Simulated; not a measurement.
K₂PtCl₆: computed property card

K2PtCl6:
```
K2PtCl6
1.0
    0.00000     4.96879     4.96879
    4.96879     0.00000     4.96879
    4.96879     4.96879     0.00000
K Pt Cl
2 1 6
Direct
  0.25000   0.25000   0.25000
  0.75000   0.75000   0.75000
  0.00000   0.00000   0.00000
  0.76671   0.23329   0.23329
  0.23329   0.76671   0.76671
  0.23329   0.76671   0.23329
  0.76671   0.23329   0.76671
  0.23329   0.23329   0.76671
  0.76671   0.76671   0.23329
```

Space group Fm-3m (No. 225); conventional cell a = b = c = 9.9376 Å, α = β = γ = 90.00°.

Method: HSE06 (plane waves, PAW). Structure relaxed to zero pressure with the same functional. Other levels are named where they apply.

**Cell and energy**

```
Property              Value
---------------  ----------
Volume per atom    27.26 Å³
Density          3.29 g/cm³
```

**Electronic structure**

```
Item                                          Result
-----------------------  ---------------------------
Band gap                            3.33 eV (direct)
Valence-band maximum                            at X
Conduction-band minimum  at X (3 equivalent valleys)
```

**Charges**

```
Property                               Value
-------------  -----------------------------
Bader charges  K +0.90, Pt +1.07, Cl -0.48 e
```

A made-up cell: these elements were put on the sites of a structure type; the Crystallography Open Database files this formula in space group No. 225, but the cells were not matched. Whether it is the stable phase at ambient conditions was not checked. The HSE06 relaxation kept the symmetry of its start; its stability against distortions is not shown here. The run is not spin-polarised. The hybrid was solved on a coarse mesh, the path and, where they were found, the r²SCAN edge points; its band edges are the extreme levels among these. Spin–orbit coupling is left out wherever it is not named.

Potentials: the later of the program's two PAW sets.
